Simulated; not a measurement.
Relaxed-ion elastic tensor of Al₂HgSe₄ in space group I-4 (No. 82; Al on 2d, Al on 2b, Hg on 2a, Se on 8g) in GPa (Voigt order), PBEsol in a plane-wave PAW code; density 5.36 g/cm³, 25.27 Å³ per atom.

```
53.3  23.9  30.6   0.0   0.0  -0.6
23.9  53.3  30.6   0.0   0.0   0.6
30.6  30.6  53.7   0.0   0.0   0.0
 0.0   0.0   0.0  29.7   0.0   0.0
 0.0   0.0   0.0   0.0  29.7   0.0
-0.6   0.6   0.0   0.0   0.0  26.0
```

Problem. Is the crystal mechanically stable?

Solution. Yes: the smallest eigenvalue of C is 20.6 GPa.

Problem. Work out the Voigt, Reuss and Hill averages.

Solution. K_V = 36.7, K_R = 36.5, K_H = 36.6; G_V = 22.1, G_R = 18.5, G_H = 20.3 GPa.

Problem. Give Young's modulus, Poisson's ratio, Pugh's ratio and the universal anisotropy index.

Solution. E = 9KG/(3K + G) = 51.3 GPa; ν = 0.27; K/G = 1.81 (near the Pugh limit of 1.75, no verdict); A_U = 5G_V/G_R + K_V/K_R − 6 = 0.99.

Problem. Estimate the sound speeds and the Debye temperature.

Solution. v_l = √((K + 4G/3)/ρ) = 3450 m/s, v_t = √(G/ρ) = 1950 m/s, mean 2160 m/s; Θ = (h/k)(3n/4πV)^(1/3) v_m = 220 K.

Problem. Solve the Christoffel equation for the three sound speeds along x, y, z.

Solution. Eigenvalues of C_ijkl n_j n_l equal ρv² (piezoelectric stiffening left out). In km/s, slowest first: x 2.20, 2.35, 3.16; y 2.20, 2.35, 3.16; z 2.35, 2.35, 3.17.

Problem. How much does each axis shrink under pressure?

Solution. Linear compressibilities β_i = Σ_j S_ij (j = 1 to 3): x 10, y 10, z 7.0 per TPa.

The workflow started from a Materials Project entry (that database holds measured and hypothetical structures alike); the Crystallography Open Database files this formula in space group No. 82, but the cells were not matched. Whether it is the stable phase at ambient conditions was not checked. The cell was relaxed with PBEsol under the symmetry of its start; its stability against distortions is not shown here. Scalar-relativistic: spin–orbit coupling is off unless named, which matters more the heavier the elements.

Potentials: the later of the program's two PAW sets.
